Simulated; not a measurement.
From formation energies to a reaction energy: GdYF

The calculation used DFT PBE, scalar-relativistic, plane waves, PAW. Settings: cutoff 420 eV, Γ-centred meshes spaced at most about 0.3 Å⁻¹, and about 0.25 Å⁻¹ or finer for metals (2π included), Gaussian smearing. Spin is collinear in cells that carry moments; the others ran without spin or lost their moments.

Formation energies are uncorrected and refer to the elements' standard structures at the same level (F₂ as a molecule).

All energies are static (0 K, no zero-point motion). The 4f shell of Gd is treated without a Hubbard U, which places its levels poorly. Another magnetic order may lie lower.

A trial structure of GdYF (reached from: CaNiN type (P4_2/mmc); relaxed: space group P4_2/mmc (No. 131), a = 4.491 Å, c = 7.733 Å) has a formation energy of -1.346 eV/atom. At its composition the lowest mixture among the elements and 2 reference phases computed alike (others may be missing) consists of these:

```
     phase   source  ΔE_f (eV/atom)
Gd (solid)  element           0.000
 Y (solid)  element           0.000
YF3 (Pnma)      COD          -4.114
```

**Question.** Write the balanced decomposition and find its energy per atom, per formula unit and per mole of formula units.

**Answer.** Balancing Gd, Y and F gives 3 GdYF → 3 Gd + 2 Y + YF3. The left side holds 9 atoms, and the products take 3/9 (Gd), 2/9 (Y) and 4/9 (YF3) of them. The mixture therefore lies at 3/9 × (0.000) + 2/9 × (0.000) + 4/9 × (-4.114) = -1.828 eV/atom. The reaction energy is -1.828 − (-1.346) = -0.482 eV/atom. Times 3 atoms that is -1.446 eV per GdYF, and times 96.485 it is -140 kJ per mole of GdYF. Decomposition is downhill, so the trial structure is unstable against this mixture.
